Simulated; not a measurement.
YAs:
```cif
data_As4Y4
_chemical_formula_sum 'Y4 As4'
_space_group_name_H-M_alt 'Fm-3m'
_space_group_IT_number 225
_space_group_name_Hall '-F 4 2 3'
_cell_length_a 5.82516
_cell_length_b 5.82516
_cell_length_c 5.82516
_cell_angle_alpha 90.000
_cell_angle_beta 90.000
_cell_angle_gamma 90.000
loop_
_atom_site_label
_atom_site_type_symbol
_atom_site_symmetry_multiplicity
_atom_site_Wyckoff_symbol
_atom_site_fract_x
_atom_site_fract_y
_atom_site_fract_z
_atom_site_occupancy
Y1 Y 4 a 0.00000 0.00000 0.00000 1
As1 As 4 b 0.50000 0.50000 0.50000 1
```
(The calculation used a cell of 2 atoms; values per cell refer to that cell.)

Relaxed with PBE.

### Question
Which orbitals make up the states near the Fermi level in PBE in a plane-wave PAW code?

### Answer
Within 0.5 eV of the Fermi level: Y 4d 49 %, As 4p 48 %. Projections are on Löwdin-orthogonalised atomic valence shells; empty p or d shells of many metals are not among them.

### Question
Tabulate the density of states.

### Answer
States/eV per cell of 2 atoms, in 0.25 eV bins, energy from the Fermi level.

```tsv
E (eV)	total	Y 4d	As 4p	Y 5s
-7.85	0.00	0.00	0.00	0.00
-7.60	0.00	0.00	0.00	0.00
-7.35	0.00	0.00	0.00	0.00
-7.10	0.00	0.00	0.00	0.00
-6.85	0.00	0.00	0.00	0.00
-6.60	0.00	0.00	0.00	0.00
-6.35	0.00	0.00	0.00	0.00
-6.10	0.00	0.00	0.00	0.00
-5.85	0.00	0.00	0.00	0.00
-5.60	0.00	0.00	0.00	0.00
-5.35	0.00	0.00	0.00	0.00
-5.10	0.00	0.00	0.00	0.00
-4.85	0.00	0.00	0.00	0.00
-4.60	0.00	0.00	0.00	0.00
-4.35	0.00	0.00	0.00	0.00
-4.10	0.28	0.08	0.16	0.04
-3.85	0.57	0.15	0.32	0.08
-3.60	0.99	0.24	0.58	0.13
-3.35	1.57	0.36	0.94	0.20
-3.10	1.82	0.36	1.18	0.21
-2.85	1.46	0.24	1.05	0.11
-2.60	0.62	0.12	0.43	0.03
-2.35	1.44	0.36	0.99	0.02
-2.10	2.47	0.77	1.59	0.02
-1.85	4.35	1.59	2.66	0.02
-1.60	2.96	1.03	1.86	0.01
-1.35	1.99	0.64	1.30	0.01
-1.10	1.49	0.43	1.02	0.01
-0.85	1.07	0.26	0.77	0.00
-0.60	0.46	0.13	0.31	0.00
-0.35	0.25	0.08	0.17	0.00
-0.10	0.20	0.09	0.11	0.00
0.15	0.21	0.12	0.08	0.00
0.40	0.25	0.18	0.06	0.00
0.65	0.35	0.26	0.07	0.00
0.90	0.46	0.35	0.09	0.00
1.15	0.60	0.46	0.10	0.01
1.40	0.80	0.64	0.11	0.01
1.65	0.94	0.75	0.12	0.02
1.90	1.08	0.86	0.13	0.03
2.15	1.24	0.99	0.13	0.04
2.40	1.51	1.22	0.14	0.05
2.65	1.69	1.38	0.13	0.06
2.90	1.92	1.57	0.13	0.07
3.15	2.17	1.77	0.15	0.09
3.40	2.84	2.34	0.19	0.12
3.65	3.32	2.69	0.24	0.20
3.90	4.04	3.11	0.32	0.37
4.15	2.96	2.22	0.27	0.30
4.40	3.42	2.68	0.36	0.17
4.65	1.95	1.06	0.30	0.23
```

The workflow started from a Materials Project entry (that database holds measured and hypothetical structures alike); the Crystallography Open Database files this formula in space group No. 225, but the cells were not matched. Whether it is the stable phase at ambient conditions was not checked. Symmetry was held in the PBE relaxation; its stability against distortions is not shown here. No spin polarisation was allowed. Scalar-relativistic: spin–orbit coupling is off unless named, which matters more the heavier the elements.

Potentials: the later of the program's two PAW sets.
